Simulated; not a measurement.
**Vacancy hop by nudged elastic band: ScCd3**

The command:

```bash
dft run input.yaml --threads 4 --pin off --max-ram 8192MiB --backend cpu --events-out ev --progress --plain --runs-dir out
```

Input:

```yaml
crystal:
  lattice:
    - [3.200302, 5.543084, 0.0]
    - [-3.200302, 5.543084, 0.0]
    - [0.0, 0.0, 9.814258]
  atoms:
    - { symbol: Sc, position: [0.33789618, 0.33388453, 0.12731663] }
    - { symbol: Sc, position: [0.66833642, 0.66762085, 0.3747024] }
    - { symbol: Cd, position: [0.83287454, 0.82929797, 0.12708719] }
    - { symbol: Cd, position: [0.16103194, 0.6646968, 0.37724177] }
    - { symbol: Cd, position: [0.33098541, 0.83592812, 0.12704968] }
    - { symbol: Cd, position: [0.17395828, 0.16254717, 0.37370137] }
    - { symbol: Cd, position: [0.66518638, 0.17236197, 0.37357404] }
    - { symbol: Sc, position: [0.3351443, 0.33363965, 0.62674183] }
    - { symbol: Sc, position: [0.66878127, 0.6677044, 0.87495544] }
    - { symbol: Cd, position: [0.83632922, 0.83338724, 0.62558218] }
    - { symbol: Cd, position: [0.16357117, 0.6649915, 0.87414923] }
    - { symbol: Cd, position: [0.33683179, 0.83812269, 0.62790044] }
    - { symbol: Cd, position: [0.17001799, 0.16602556, 0.8714163] }
    - { symbol: Cd, position: [0.83287875, 0.33846267, 0.61976694] }
    - { symbol: Cd, position: [0.664548, 0.16839448, 0.87274483] }
kpoints:
  mp_grid: { grid: [3, 3, 2] }
magnetization:
  spin_polarized: false
scf:
  occupations: { method: gaussian, width: 0.1 }
hamiltonian:
  pseudopotentials: { kind: paw }
  xc: pbe
basis:
  ecutwfc: 420
neb:
  images: 5
  relax_end_points: true
  climbing: true
  f_tol: 0.1
  max_iterations: 40
  order_check: false
  final_atoms:
    - { symbol: Sc, position: [0.33789618, 0.33388453, 0.12731663] }
    - { symbol: Sc, position: [0.66833642, 0.66762085, 0.3747024] }
    - { symbol: Cd, position: [0.83287454, 0.82929797, 0.12708719] }
    - { symbol: Cd, position: [0.16103194, 0.6646968, 0.37724177] }
    - { symbol: Cd, position: [0.33098541, 0.83592812, 0.12704968] }
    - { symbol: Cd, position: [-0.167983, 0.33419231, 0.1238377] }
    - { symbol: Cd, position: [0.66518638, 0.17236197, 0.37357404] }
    - { symbol: Sc, position: [0.3351443, 0.33363965, 0.62674183] }
    - { symbol: Sc, position: [0.66878127, 0.6677044, 0.87495544] }
    - { symbol: Cd, position: [0.83632922, 0.83338724, 0.62558218] }
    - { symbol: Cd, position: [0.16357117, 0.6649915, 0.87414923] }
    - { symbol: Cd, position: [0.33683179, 0.83812269, 0.62790044] }
    - { symbol: Cd, position: [0.17001799, 0.16602556, 0.8714163] }
    - { symbol: Cd, position: [0.83287875, 0.33846267, 0.61976694] }
    - { symbol: Cd, position: [0.664548, 0.16839448, 0.87274483] }
```

Origin of the cell: a database entry, scaled a little.

The cell is 1×1×2 cells of ScCd3 with one Cd taken out; atom 6 (Cd) hops into the empty site, 3.10 Å away before the end points are relaxed. All atoms were shaken by about 0.02 Å first.

Output (shortened):

```
SCF iter   1: F=—  HF=-99344.608772 eV  Δρ=2.23e-3  dr2=4.81e-2  defer=8
SCF iter   2: F=—  HF=-99344.606524 eV  Δρ=1.09e-3  dr2=6.41e-3  defer=10
SCF iter   3: F=—  HF=-99344.606256 eV  Δρ=7.01e-4  dr2=3.43e-3  defer=10
[… 2 lines left out …]
SCF iter   6: F=—  HF=-99344.605561 eV  Δρ=3.73e-5  dr2=8.56e-6  defer=10
SCF iter   7: F=—  HF=-99344.605561 eV  Δρ=1.28e-5  dr2=7.81e-7  defer=10
SCF iter   8: F=-99344.605561 eV  HF=-99344.605561 eV  Δρ=4.35e-6  dr2=8.81e-8
NEB iter   1: max|band force component| = 1.061e0 eV/Å  barrier→ = 0.8854 eV  barrier← = 0.8855 eV  Δτ_max = 0.2000 Å  (60 SCF iters)
NEB iter   2: max|band force component| = 3.418e-1 eV/Å  barrier→ = 0.4626 eV  barrier← = 0.4626 eV  CI = image 3  Δτ_max = 0.1537 Å  (45 SCF iters)
NEB iter   3: max|band force component| = 8.801e-2 eV/Å  barrier→ = 0.3485 eV  barrier← = 0.3486 eV  CI = image 3  Δτ_max = 0.0944 Å  (39 SCF iters)
NEB iter   4: max|band force component| = 1.707e-1 eV/Å  barrier→ = 0.3259 eV  barrier← = 0.3260 eV  CI = image 3  Δτ_max = 0.1311 Å  (8 SCF iters)
NEB iter   5: max|band force component| = 4.286e-2 eV/Å  barrier→ = 0.3243 eV  barrier← = 0.3243 eV  CI = image 3  Δτ_max = 0.0000 Å  (41 SCF iters)
--- NEB band (7 images, 5 band iterations, 193 SCF iterations, 35 more in tests of the images' electronic states and relaxations of end points) ---
  forward barrier  = 0.324268 eV
  backward barrier = 0.324349 eV
  lagrangian_above_aufbau_ev (what the smearing adds, to first order; not taken off the barriers): saddle image -0.027659 eV, end points -0.032698 and -0.032441 eV
  climbing image's point = of an order that was not read
  energies are F+E_penalty+E_count in eV, relative to image 0
  image     s (Å)  Δ vs image 0  max|band force component| (eV/Å)
      0    0.0000      0.000000                                 —
      1    0.5857      0.083463                          2.863e-2
      2    1.1715      0.247700                          4.286e-2
  *   3    1.7572      0.324268                          1.116e-2
      4    2.3422      0.247885                          4.090e-2
      5    2.9273      0.083805                          2.560e-2
      6    3.5124     -0.000081                                 —
```

The converged band:

| image | path over all atoms (Å) | ΔF (eV) | Cd x | y | z (Å) |
| --- | --- | --- | --- | --- | --- |
| 0 | 0.00 | 0.000 | -0.05 | 1.81 | 3.65 |
| 1 | 0.59 | 0.083 | -0.32 | 1.80 | 3.38 |
| 2 | 1.17 | 0.248 | -0.62 | 1.71 | 2.95 |
| 3 | 1.76 | 0.324 | -0.90 | 1.56 | 2.45 |
| 4 | 2.34 | 0.248 | -1.16 | 1.40 | 1.96 |
| 5 | 2.93 | 0.084 | -1.39 | 1.18 | 1.53 |
| 6 | 3.51 | 0.000 | -1.54 | 0.95 | 1.25 |

Relaxed start, forces in eV/Å:

```xyz
15
Lattice="3.200 5.543 0.000 -3.200 5.543 0.000 0.000 0.000 9.814" Properties=species:S:1:pos:R:3:forces:R:3 pbc="T T T" image=0
Sc    0.050    3.677    1.227    0.005   -0.005   -0.004
Sc   -0.004    7.402    3.592   -0.004    0.000    0.007
Cd   -0.003    9.311    1.226   -0.001    0.000    0.000
Cd   -1.562    4.605    3.675    0.000    0.002   -0.004
Cd   -1.653    6.447    1.226   -0.004    0.001   -0.001
Cd   -0.048    1.805    3.655    0.004    0.006    0.004
Cd    1.618    4.693    3.659   -0.001   -0.005   -0.001
Sc    0.012    3.694    6.132   -0.009    0.010    0.002
Sc   -0.002    7.402    8.675   -0.006    0.001   -0.010
Cd   -0.002    9.226    6.133    0.001   -0.005    0.002
Cd   -1.562    4.606    8.591   -0.001    0.001    0.008
Cd   -1.584    6.487    6.133    0.007   -0.001    0.002
Cd   -0.047    1.806    8.612    0.004    0.003   -0.005
Cd    1.573    6.491    6.133    0.004   -0.005    0.001
Cd    1.619    4.692    8.608    0.000   -0.003    0.000
```

Highest image (3), forces in eV/Å:

```xyz
15
Lattice="3.200 5.543 0.000 -3.200 5.543 0.000 0.000 0.000 9.814" Properties=species:S:1:pos:R:3:forces:R:3 pbc="T T T" image=3
Sc    0.282    4.045    1.205    0.000   -0.011    0.000
Sc   -0.439    7.324    3.701    0.009   -0.006    0.000
Cd    0.147    9.144    1.249   -0.003   -0.001    0.005
Cd   -1.587    4.447    3.657    0.003    0.002   -0.005
Cd   -1.605    6.492    1.141   -0.008    0.001    0.007
Cd   -0.896    1.558    2.453    0.002   -0.003    0.000
Cd    1.585    4.639    3.765    0.003    0.008   -0.008
Sc    0.025    3.651    6.134    0.001    0.006    0.002
Sc    0.031    7.349    8.586   -0.006    0.002   -0.002
Cd    0.008    9.157    6.105    0.001    0.002    0.001
Cd   -1.528    4.575    8.616   -0.002    0.000   -0.001
Cd   -1.743    6.366    6.204   -0.001    0.000    0.003
Cd   -0.051    1.895    8.696    0.001    0.001    0.006
Cd    1.590    6.537    6.024   -0.001    0.000   -0.005
Cd    1.764    4.695    8.516    0.001    0.001   -0.003
```

Relaxed end, forces in eV/Å:

```xyz
15
Lattice="3.200 5.543 0.000 -3.200 5.543 0.000 0.000 0.000 9.814" Properties=species:S:1:pos:R:3:forces:R:3 pbc="T T T" image=6
Sc   -0.002    3.704    1.312    0.000    0.003   -0.005
Sc   -0.007    7.340    3.680    0.002   -0.004   -0.002
Cd   -0.003    9.204    1.233    0.001   -0.002    0.004
Cd   -1.653    4.656    3.680   -0.002    0.003   -0.001
Cd   -1.668    6.488    1.247    0.003    0.003    0.001
Cd   -1.538    0.948    1.251   -0.003    0.002   -0.004
Cd    1.648    4.660    3.680    0.001    0.002    0.000
Sc   -0.001    3.705    6.047    0.000    0.001    0.005
Sc   -0.002    7.391    8.587   -0.002   -0.006   -0.002
Cd   -0.001    9.204    6.126   -0.003   -0.001    0.001
Cd   -1.582    4.619    8.587    0.006   -0.005   -0.001
Cd   -1.667    6.488    6.112    0.001    0.004    0.001
Cd   -0.003    1.883    8.586    0.000    0.005    0.001
Cd    1.662    6.490    6.109   -0.002    0.002    0.004
Cd    1.577    4.621    8.587   -0.004   -0.006   -0.002
```

Barrier of this path: 0.32 eV forwards, 0.32 eV backwards, after 5 band iterations.

Caveats: the k mesh is coarse if the cell is a metal; a small cell with a neutral vacancy and no spin, whose shape can make like sites unlike; the cell is held at a rescaled volume, and strain moves barriers; the hop was drawn among near neighbours and need not be the easiest path; few images and a loose tolerance, and neither the top nor the ends were tested for their order.

It ran for 11 min on 4 threads of Arm Neoverse V1 (shared host), peak memory 3.3 GiB, from the program's own first density.
